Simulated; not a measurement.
# RaTe in the CsCl-type structure

The computed numbers are results of PBEsol, scalar-relativistic (no spin polarisation) in a plane-wave PAW code at 600 eV, 6×6×6 k-mesh, Gaussian smearing of 0.05 eV. The datasets are the program's generated set soft_2.

```
Ra Te
1.0
     4.25936    0.00000    0.00000
     0.00000    4.25936    0.00000
     0.00000    0.00000    4.25936
Ra Te
1 1
Direct
  0.00000 0.00000 0.00000
  0.50000 0.50000 0.50000
```

This is a trial structure: the heavier alkaline earths' oxides and chalcogenides take the rock-salt structure.

Which orbitals make up the states within about 0.6 eV of the valence edge?

Te 5p 98 % (shares among the projected shells); the gap is 1.03 eV. The projected shells catch only 28 % of the states at the conduction edge, which lie mostly on empty orbitals that aren't projected.

Density of states (tetrahedra, averaged over 0.5 eV; states/eV per cell of 2 atoms; energy in eV from the Fermi level):

| E (eV) | DOS |
| --- | --- |
| -3.60 | 0.34 |
| -3.10 | 1.75 |
| -2.60 | 2.77 |
| -2.10 | 1.92 |
| -1.60 | 1.98 |
| -1.10 | 3.03 |
| -0.60 | 0.21 |
| -0.10 | 0.00 |
| 0.40 | 0.01 |
| 0.90 | 0.39 |
| 1.40 | 1.38 |
| 1.90 | 1.71 |
| 2.40 | 0.93 |
| 2.90 | 2.40 |
| 3.40 | 3.77 |
| 3.90 | 1.81 |

Formal charges Ra²⁺, Te²⁻ balance and leave closed shells on every ion, so a band insulator is expected, and the gap is 1.03 eV.

Semilocal functionals underestimate band gaps, commonly by a third or more. For elements this heavy, spin–orbit coupling would shift levels and gaps; it isn't included here.

Timing: the PBEsol single point behind this (2 atoms in its input) took 3.9 s (wall time) on 4 threads (processor not recorded). The command was `dft run input.yaml --threads 4 --pin off --max-ram 4096MiB --backend cpu --events-out ev --progress --plain --runs-dir out`. The program was a development build.
